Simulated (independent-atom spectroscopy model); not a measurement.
Calculated: angle-resolved photoelectron peak ratio of a uniform film on a substrate, with effective attenuation lengths from TPP-2M inelastic mean free paths (nominal band gaps) corrected for elastic scattering by the single-scattering albedo, Dirac-Hartree-Slater cross sections, magic-angle geometry in the dipole approximation. Angles are from the surface normal. Film NiO (6.53 g/cm³) on SiO₂ (2.2 g/cm³), photon energy 1253.6 eV, peaks Ni 2p3/2 (film) and Si 2s (substrate).

Attenuation lengths: 0.711 nm for the film peak in the film, 1.64 nm for the substrate peak in the film and 2.93 nm in the substrate.

Q: The model is R = R∞·[1 − exp(−d/(L_f cos θ))]/exp(−d/(L_s cos θ)), with L_f and L_s the lengths of the film and substrate peaks in the film, and R∞ = 9.143 the ratio of the two bulk signals. How thick is the film?

```
emission angle (°)  film/substrate ratio
                 0                  15.5
                10                  15.8
                20                  16.6
                30                  18.3
                40                  21.1
                45                  23.4
                50                  26.5
                55                  31.0
```

A: d = 1.2 nm. At normal emission 1 − exp(−d/L_f) = 0.815 and exp(−d/L_s) = 0.481, which gives R ≈ 15.5.
